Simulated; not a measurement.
A decomposition energy, worked out: CoSiW

Method: DFT PBE, scalar-relativistic, plane waves, PAW. Settings: cutoff 420 eV, Γ-centred meshes spaced at most about 0.3 Å⁻¹, and about 0.25 Å⁻¹ or finer for metals (2π included), Gaussian smearing. No spin polarisation.

The zero of energy is the elements' standard structures at the same level; no fitted shifts are applied.

These are static total energies at zero pressure. Spin–orbit coupling, which can matter for W, is left out.

A trial structure of CoSiW (reached from: random cell; relaxed: space group P4/nmm (No. 129), a = 3.444 Å, c = 6.597 Å) has a formation energy of -0.037 eV/atom. It holds Si–Si nets (shortest 2.44 Å). At its composition the lowest mixture among the elements and 11 reference phases computed alike (known compounds that weren't computed, and may change it: Co7W6) consists of these:

| phase | source | ΔE_f (eV/atom) |
| --- | --- | --- |
| W (solid) | element | 0.000 |
| CoSi (P2_13) | Materials Project | -0.606 |

Problem. Write the balanced decomposition and find its energy per atom, per formula unit and per mole of formula units.

Solution. Balancing Co, Si and W gives CoSiW → W + CoSi. The left side holds 3 atoms, and the products take 1/3 (W) and 2/3 (CoSi) of them. The mixture therefore lies at 1/3 × (0.000) + 2/3 × (-0.606) = -0.404 eV/atom. The reaction energy is -0.404 − (-0.037) = -0.367 eV/atom. Times 3 atoms that is -1.101 eV per CoSiW, and times 96.485 it is -106 kJ per mole of CoSiW. Decomposition is downhill, so the trial structure is unstable against this mixture.
